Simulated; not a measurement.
Given:

PtAs₂ (space group Pa-3)

```xyz
12
Lattice="5.9435 0.0000 0.0000 0.0000 5.9435 0.0000 0.0000 0.0000 5.9435" Properties=species:S:1:pos:R:3 pbc="T T T"
As     2.2767     2.2767     2.2767
As     3.6668     3.6668     3.6668
As     0.6951     3.6668     5.2484
As     5.2484     2.2767     0.6951
As     5.2484     0.6951     3.6668
As     0.6951     5.2484     2.2767
As     3.6668     5.2484     0.6951
As     2.2767     0.6951     5.2484
Pt     0.0000     0.0000     0.0000
Pt     2.9717     0.0000     2.9717
Pt     2.9717     2.9717     0.0000
Pt     0.0000     2.9717     2.9717
```

A phonon eigenvector at Γ is frozen into this cell: atom i moves by Q times the vector below, so Q is the largest atomic displacement, in Å. The cell is held. It is one choice among 3 degenerate patterns.

```
atom       x       y       z
----  ------  ------  ------
As1    0.534  -0.604   0.592
As2   -0.534   0.604  -0.592
As3   -0.534   0.604   0.592
As4    0.534  -0.604  -0.592
As5   -0.534  -0.604   0.592
As6    0.534   0.604  -0.592
As7    0.534   0.604   0.592
As8   -0.534  -0.604  -0.592
```

Atoms not listed stay in place.

Computed with LDA (plane waves to 420 eV, PAW, scalar-relativistic). k mesh 5×5×5 (Γ-centred), Fermi-Dirac smearing 0.05 eV. Energies are smeared free energies. PtAs2 is run without spin polarisation. PtAs2 was relaxed with its symmetry unable to fall. Spin-orbit coupling is left out, though Pt is heavy. The zero of ΔE is the undisplaced structure.

The scan covers Q from -0.100 to 0.100 Å in 13 points.

Task: Is the energy the same for equal positive and negative displacements?

Result: Even: the same for both signs.

Task: Which space group does the distorted structure have?

Result: P2_1/c (No. 14), lowered from Pa-3.

Task: Is this a single well or a double well?

Result: A single well with its minimum at or next to zero displacement.

Task: What is the energy change at Q = 0.100 Å?

Result: 744 meV/cell.

Task: What harmonic wavenumber does the curvature at Q = 0 give?

Result: 260 cm⁻¹.

(For displaced atoms, the force is minus the slope of the energy, and its curvature is a force constant, which sets phonon frequencies.)
